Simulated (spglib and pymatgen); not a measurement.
# ZnCl$_{2}$: one structure

```yaml
crystal:
  lattice:
    - [3.68538, 0.00000, 0.00000]
    - [0.00000, 3.68538, 0.00000]
    - [0.00000, 0.00000, 10.88669]
  atoms:
    - { symbol: Zn, position: [0.00000, 0.00000, 0.00000] }
    - { symbol: Zn, position: [0.50000, 0.50000, 0.50000] }
    - { symbol: Cl, position: [0.50000, 0.00000, 0.12314] }
    - { symbol: Cl, position: [0.50000, 0.00000, 0.62314] }
    - { symbol: Cl, position: [0.00000, 0.50000, 0.37686] }
    - { symbol: Cl, position: [0.00000, 0.50000, 0.87686] }
```

### Question
Give the reciprocal lattice vectors (with 2π) and the volume of the Brillouin zone.

### Answer
rows in 1/Å:
```
1.7049  0.0000  0.0000
0.0000  1.7049  0.0000
0.0000  0.0000  0.5771
```

Zone volume 1.678 Å⁻³.

### Question
Reduce the Γ-centred 10×10×4 Monkhorst–Pack mesh by symmetry and time reversal: how many points are left?

### Answer
63 of 400.

The structure is the DFT-relaxed one (GGA, GGA+U or r2SCAN) of Materials Project entry mp-567279. (spglib and pymatgen; tolerance 0.01 Å.)
